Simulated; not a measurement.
MgS:
```xyz
4
Lattice="3.9846 0.0000 0.0000 -1.9923 3.4508 0.0000 0.0000 0.0000 6.3602" Properties=species:S:1:pos:R:3 pbc="T T T"
Mg     1.9923     1.1503     3.1585
Mg     0.0000     2.3005     6.3386
S      0.0000     2.3005     2.4067
S      1.9923     1.1503     5.5868
```

x, y and z are the axes in which the lattice vectors are written.

Question: Give the high-frequency dielectric tensor and the Born effective charge tensors of the independent atoms from DFPT, LDA (plane waves, PAW).

Answer: 
ε∞:
```
4.15  0.00  0.00
0.00  4.15  0.00
0.00  0.00  4.27
```
Z* of atom 1 (Mg), rows: field, columns: displacement, in e:
```
1.86  0.00  0.00
0.00  1.86  0.00
0.00  0.00  1.94
```
Z* of atom 3 (S), rows: field, columns: displacement, in e:
```
-1.86   0.00   0.00
 0.00  -1.86   0.00
 0.00   0.00  -1.94
```

Space group P6_3mc (wurtzite). The workflow started from a Materials Project entry (that database holds measured and hypothetical structures alike); the Crystallography Open Database copy checked does not list it. COD files the formula under space group No. 225, so this cell is another polymorph or a model. Its standing as an ambient phase is unchecked. The LDA relaxation kept the symmetry of its start; phonons on a q-mesh show no instability.

Potentials: the later of the program's two PAW sets.
